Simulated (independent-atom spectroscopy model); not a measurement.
Calculated: angle-resolved photoelectron peak ratio of a uniform film on a substrate, with effective attenuation lengths from TPP-2M inelastic mean free paths (nominal band gaps) corrected for elastic scattering by the single-scattering albedo, Dirac-Hartree-Slater cross sections, magic-angle geometry in the dipole approximation. Angles are from the surface normal. Film TiN (5.07 g/cm³) on SiO₂ (2.2 g/cm³), photon energy 1486.7 eV, peaks Ti 2p3/2 (film) and O 1s (substrate).

Attenuation lengths: 1.66 nm for the film peak in the film, 1.56 nm for the substrate peak in the film and 2.59 nm in the substrate.

Problem. The model is R = R∞·[1 − exp(−d/(L_f cos θ))]/exp(−d/(L_s cos θ)), with L_f and L_s the lengths of the film and substrate peaks in the film, and R∞ = 1.255 the ratio of the two bulk signals. How thick is the film?

```
emission angle (°)  film/substrate ratio
                 0                  1.96
                10                  2.00
                20                  2.16
                30                  2.47
                40                  3.06
                45                  3.54
                50                  4.24
                55                  5.34
```

Solution. d = 1.5 nm. At normal emission 1 − exp(−d/L_f) = 0.594 and exp(−d/L_s) = 0.381, which gives R ≈ 1.96.
